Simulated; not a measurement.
Question: Monolayer NbN4Si2 (MA2Z4 (prismatic core, outer Z over the empty site)-type, P-6m2 in the vacuum cell, 7 atoms) is relaxed with PBE in a plane-wave PAW code. What in-plane lattice and thickness result?

Answer: a = 2.966 Å; 7.01 Å between the outermost nuclei.

Electronic character: metallic. Work function: 5.64 eV. Magnetic order: ferromagnetic. Net moment: 0.06 μB per atom.

The layer was typed in or built on a layer type; whether it exists free-standing was not checked. Symmetry was held in the PBE relaxation; whether a distortion lowers the energy is not shown. Magnetic state: ferromagnetic, the only order run, not a proven ground state. The cell computed holds one magnetic atom, so no antiferromagnetic order was within reach. No Hubbard U is applied.

Potentials: the later of the program's two PAW sets.
